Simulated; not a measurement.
Relaxed CsSnBr$_{3}$ (cubic perovskite):

```
CELL_PARAMETERS angstrom
      5.89624     0.00000     0.00000
      0.00000     5.89624     0.00000
      0.00000     0.00000     5.89624
ATOMIC_POSITIONS crystal
  Cs 0.00000 0.00000 0.00000
  Sn 0.50000 0.50000 0.50000
  Br 0.00000 0.50000 0.50000
  Br 0.50000 0.50000 0.00000
  Br 0.50000 0.00000 0.50000
```

In each cell atom 5 (Br, nearest neighbour Sn at 2.948 Å; its periodic images, 5.9 Å or more away, move with it) moves by s·(0.000, 0.000, 1.000) (along Cartesian z), the rest being held.

Method: PBE (plane waves to 420 eV, PAW, scalar-relativistic). k mesh 5×5×5 (Γ-centred), Fermi-Dirac smearing 0.05 eV. F∥ is the force on the atom along that direction. CsSnBr3 was placed on the cubic-perovskite prototype; in this space group it isn't among the measured cells at hand, so whether it has been observed is unchecked. CsSnBr3 was relaxed with its symmetry unable to fall. The PAW data are the program's earlier set.

```csv
s (Å),F∥ (eV/Å)
-0.880,0.580
-0.704,0.394
-0.528,0.254
-0.352,0.150
-0.176,0.070
0.000,0.000
0.176,-0.070
0.352,-0.150
0.528,-0.254
0.704,-0.394
0.880,-0.580
```

### Question
What is the force constant k = d²E/ds² of this move at s = 0?

### Answer
0.39 eV/Å². The forces along the line at the two nearest points give (0.070 − (-0.070)) / (2·0.176) = 0.40 eV/Å²; the next pair corrects for the finite step.

(For displaced atoms, the force is minus the slope of the energy, and its curvature is a force constant, which sets phonon frequencies.)
